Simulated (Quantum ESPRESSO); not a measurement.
## Kohn-Sham bands of SiO₂ (I-42d)

```xyz
6
Lattice="4.9546 0.0000 0.0000 0.0000 4.9546 0.0000 -2.4773 -2.4773 3.6557" Properties=species:S:1:pos:R:3 pbc="T T T"
Si     0.0000     0.0000     0.0000
Si     0.0000    -2.4773     1.8278
O      0.4796     1.2386     0.9139
O      1.2386    -0.4796    -0.9139
O     -0.4796    -1.2386     0.9139
O     -1.2386     0.4796    -0.9139
```

Cell from Materials Project (mp-546794), symmetrised, no further relaxation. Not found in the COD (Crystallography Open Database) copy used, which has the formula in other groups; not checked further. Level: PBE, no spin polarisation, no spin-orbit coupling; pw.x of Quantum ESPRESSO at 68 Ry with PseudoDojo potentials, 6×6×6 k-points, Wannier90. Density: 8×8×8 mesh, cold smearing 0.01 Ry.

### Question
List the Kohn-Sham levels between −8 and 9.0 eV relative to the valence-band maximum at the high-symmetry points, as a band run of pw.x on that density gives them (levels within 2 meV counted together).

### Answer
| point | k (reciprocal lattice) | levels (eV) |
|---|---|---|
| Γ | 0.000 0.000 0.000 | -5.52 (×2), -5.26, -2.52, -2.10, -1.61 (×2), -1.55, -0.69, 0.00 (×2), 5.96, 8.87 |
| X | 0.500 -0.500 0.000 | -7.24 (×2), -4.85 (×2), -2.68 (×2), -2.07 (×2), -0.97 (×2), -0.34 (×2) |
| P | 0.500 -0.500 0.250 | -7.22 (×2), -4.92 (×2), -2.75 (×2), -1.83 (×2), -1.01 (×2), -0.44 (×2) |
| N | 0.000 -0.500 0.500 | -6.01, -5.25, -5.07, -2.82, -2.30, -2.06, -1.62, -1.49, -0.79, -0.49, -0.14, 8.27 |
| M | 0.000 0.000 0.500 | -7.06 (×2), -4.95 (×2), -2.48 (×2), -2.08 (×2), -1.47 (×2), -0.32 (×2), 8.94 (×2) |
| S | 0.000 -0.270 0.635 | -7.46, -6.73, -5.08, -4.89, -2.83, -2.33, -2.28, -1.55, -1.42, -1.12, -0.64, -0.26 |
| S_0 | 0.000 -0.730 0.365 | -7.46, -6.73, -5.08, -4.89, -2.83, -2.33, -2.28, -1.55, -1.42, -1.12, -0.64, -0.26 |
| R | 0.270 -0.730 0.230 | -7.15 (×2), -4.93 (×2), -2.73 (×2), -1.91 (×2), -1.08 (×2), -0.46 (×2) |
| G | 0.270 -0.270 0.500 | -7.15 (×2), -4.93 (×2), -2.73 (×2), -1.91 (×2), -1.08 (×2), -0.46 (×2) |
